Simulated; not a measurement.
KNbO3:
```yaml
crystal:
  lattice:
    - [3.95387, 0.00000, 0.00000]
    - [0.00000, 3.95387, 0.00000]
    - [0.00000, 0.00000, 4.15009]
  atoms:
    - { symbol: Nb, position: [0.50000, 0.50000, 0.45741] }
    - { symbol: K, position: [0.00000, 0.00000, 0.93906] }
    - { symbol: O, position: [0.50000, 0.50000, 0.89483] }
    - { symbol: O, position: [0.50000, 0.00000, 0.40736] }
    - { symbol: O, position: [0.00000, 0.50000, 0.40736] }
```

Relaxed with HSE06. Special points in fractions of this cell's reciprocal vectors: Γ (0.000, 0.000, 0.000); X (0.000, 0.500, 0.000); M (0.500, 0.500, 0.000); Z (0.000, 0.000, 0.500); R (0.000, 0.500, 0.500); A (0.500, 0.500, 0.500).

Question: List the band energies nearest the valence-band maximum at these points for HSE06 (plane waves, PAW).

Answer: In eV from the valence-band maximum; about four levels below and three above (degenerate sets whole), none deeper than 8.9 eV; points with the same levels are listed once.

```csv
k,below,above
Γ,-1.53 -1.43 -0.95 -0.95,2.96 4.02 4.02
X,-2.24 -1.99 -1.77 -1.58,4.11 5.77 5.99
M,-1.94 -1.71 -1.71 -0.03,6.01 6.01 7.03
Z,-2.23 -2.23 -1.80 -0.91 -0.91,3.05 5.78 5.78
R,-1.68 -1.67 -1.61 -0.44,5.81 5.83 6.75
A,-4.23 -4.23 -0.41 -0.41 0.00,6.86 6.86 7.06
```

Space group P4mm. This is a known high-temperature phase of the composition, computed here at zero pressure and temperature. The cell was relaxed with HSE06 under the symmetry of its start; whether a distortion lowers the energy is not shown. No spin polarisation was allowed. The hybrid was solved on a coarse mesh, the path and, where they were found, the r²SCAN edge points; its band edges are the extreme levels among these. Spin–orbit coupling is left out wherever it is not named.

Potentials: the later of the program's two PAW sets.
